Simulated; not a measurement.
hypothetical ZnIn$_{2}$O$_{4}$ (space group I-4)

```
CELL_PARAMETERS angstrom
     -2.34743     2.34743     5.01347
      2.34743    -2.34743     5.01347
      2.34743     2.34743    -5.01347
ATOMIC_POSITIONS crystal
  In 0.50000 0.50000 0.00000
  In 0.25000 0.75000 0.50000
  Zn 0.00000 0.00000 0.00000
  O  0.33506 0.85336 0.96237
  O  0.89099 0.37269 0.03763
  O  0.14664 0.10901 0.48170
  O  0.62731 0.66494 0.51830
```

The slice is a (001) plane (indices of the conventional cell) through the point (0.627, 0.665, 0.518) (fractional), spanned by u = [101] and v = [011] in vectors of this cell: u (4.69 Å) and v (4.69 Å, at 90° to u). It covers one period; positions are fractions (u, v).

The numbers are results of PBEsol (plane waves to 420 eV, PAW, scalar-relativistic), not measurements. k mesh 10×10×10. Near the nuclei the fields are pseudised (PAW); where an atom keeps semicore shells as valence, they peak there. ZnIn2O4 was placed on the given prototype; in this space group it isn't among the measured cells at hand, so it is a hypothetical phase, unless it forms under other conditions. ZnIn2O4 was relaxed with its symmetry unable to fall.

Q: Predict the map of the electron localisation function (ELF) on the slice.

A: 
```
|xxxx9999774411000000000000001133668899xx|
|9999999977330000000000000011112244779999|
|9999997755110000000000001111111122447799|
|7777775522000000000000001111111111224466|
|4444332200000000001111111111111111111133|
|1111110000000011223333332211111111111111|
|0000000000001144667777664422111111111111|
|0000000000003366889999998855221111111100|
|0000000000225588999999999988552211110000|
|00000000002266999999xxxx8899774422110000|
|000000000022669999xxxxxxxx99885522110000|
|000000001122558899xxxxxx8899774422110000|
|0000000011113366999988999988663311000000|
|1111111111111133778899998877441111111111|
|3333221111111111336677776644221111112233|
|7766442211111111113344443311111111225566|
|9988774422111111111111111111111122558899|
|8899997744111100000000000000112255889999|
|xxxx9999662211000000000000001133669999xx|
|xxxx9999773311000000000000001144779988xx|
```
Scale: ten equal steps from 0.01 (start of '0') to 0.86 (end of '9'), in the order '0123456789'. Values: electron localisation function (ELF). The map has 20 points along u (two characters each, u = 0 at the left) and 20 along v (v = 0 in the bottom row). Points within 0.4 Å of a nucleus are blanked (x), as the pseudised field means little there.
